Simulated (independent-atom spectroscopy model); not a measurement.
# Angle-resolved photoemission from 1.9 nm ZnSe on SiC

Simulated: angle-resolved photoelectron peak ratio of a uniform film on a substrate, with effective attenuation lengths from TPP-2M inelastic mean free paths (nominal band gaps) corrected for elastic scattering by the single-scattering albedo, Dirac-Hartree-Slater cross sections, magic-angle geometry in the dipole approximation. Angles are from the surface normal. Film ZnSe (5.24 g/cm³) on SiC (3.21 g/cm³), photon energy 1486.7 eV, peaks Zn 2p3/2 (film) and C 1s (substrate).

Attenuation lengths: 0.878 nm for the film peak in the film, 1.88 nm for the substrate peak in the film and 2.32 nm in the substrate.

The ratio is R = R∞·[1 − exp(−d/(L_f cos θ))]/exp(−d/(L_s cos θ)), with L_f and L_s the first two lengths and R∞ = 3.278 the ratio of the bulk signals, which holds the third.

```tsv
emission angle (°)	film/substrate ratio
0	7.95
10	8.11
20	8.63
30	9.64
40	11.5
45	13.0
50	15.2
55	18.6
```
